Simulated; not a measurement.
**How far is this Ti2Al from the hull?**

Method: DFT PBE, scalar-relativistic, plane waves, PAW. All cells share a 420 eV cutoff and Γ-centred k meshes spaced at most about 0.3 Å⁻¹ (about 0.25 or finer for metals, 2π included). No spin polarisation.

The zero of energy is the elements' standard structures at the same level; no fitted shifts are applied.

These are static total energies at zero pressure.

The competitors are the elements and 7 reference phases of this chemical system (from databases or known types: Ti2Al, Ti3Al, Ti3Al5, Ti5Al11, TiAl, TiAl2, TiAl3), relaxed at the same level; other known phases may be missing.

The candidate was reached from: Sr2N type (R-3m).

```cif
data_structure
_symmetry_space_group_name_H-M 'R-3m:H'
_symmetry_Int_Tables_number 166
_cell_length_a 2.9403
_cell_length_b 2.9403
_cell_length_c 20.6337
_cell_angle_alpha 90.000
_cell_angle_beta 90.000
_cell_angle_gamma 120.000
_cell_volume 154.49
loop_
_atom_site_label
_atom_site_type_symbol
_atom_site_symmetry_multiplicity
_atom_site_Wyckoff_symbol
_atom_site_fract_x
_atom_site_fract_y
_atom_site_fract_z
_atom_site_occupancy
Ti1 Ti 6 c 0.00000 0.00000 0.22066 1
Al1 Al 3 a 0.00000 0.00000 0.00000 1
```

The lowest competing mixture at this composition:

```tsv
phase	space group	source	share of atoms	ΔE_f (eV/atom)
TiAl	P4/mmm (No. 123)	COD	0.3333	-0.406
Ti3Al	P6_3/mmc (No. 194)	COD	0.6667	-0.280
```

Q: What are the hull's energy here, the candidate's formation energy and its margin?

A: The hull lies at -0.322 eV/atom, the weighted sum of the last column. The candidate has -0.132 eV/atom, which is 190 meV/atom above it. The candidate matches no cell in the subsets of the Crystallography Open Database and the Materials Project at hand. It is metastable at best. Whether it is a true minimum wasn't tested by phonons.
